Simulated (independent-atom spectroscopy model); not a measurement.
Simulated: angle-resolved photoelectron peak ratio of a uniform film on a substrate, with effective attenuation lengths from TPP-2M inelastic mean free paths (nominal band gaps) corrected for elastic scattering by the single-scattering albedo, Dirac-Hartree-Slater cross sections, magic-angle geometry in the dipole approximation. Angles are from the surface normal. Film Al₂O₃ (3.71 g/cm³) on SiC (3.21 g/cm³), photon energy 5414.7 eV, peaks Al 1s (film) and Si 1s (substrate).

Attenuation lengths: 7.10 nm for the film peak in the film, 6.65 nm for the substrate peak in the film and 5.94 nm in the substrate.

**Question.** The model is R = R∞·[1 − exp(−d/(L_f cos θ))]/exp(−d/(L_s cos θ)), with L_f and L_s the lengths of the film and substrate peaks in the film, and R∞ = 0.8253 the ratio of the two bulk signals. How thick is the film?

```
emission angle (°)  film/substrate ratio
                 0                 0.544
                10                 0.555
                20                 0.590
                30                 0.658
                40                 0.779
                45                 0.872
                50                  1.00
                55                  1.19
```

**Answer.** d = 3.5 nm. At normal emission 1 − exp(−d/L_f) = 0.389 and exp(−d/L_s) = 0.591, which gives R ≈ 0.544.
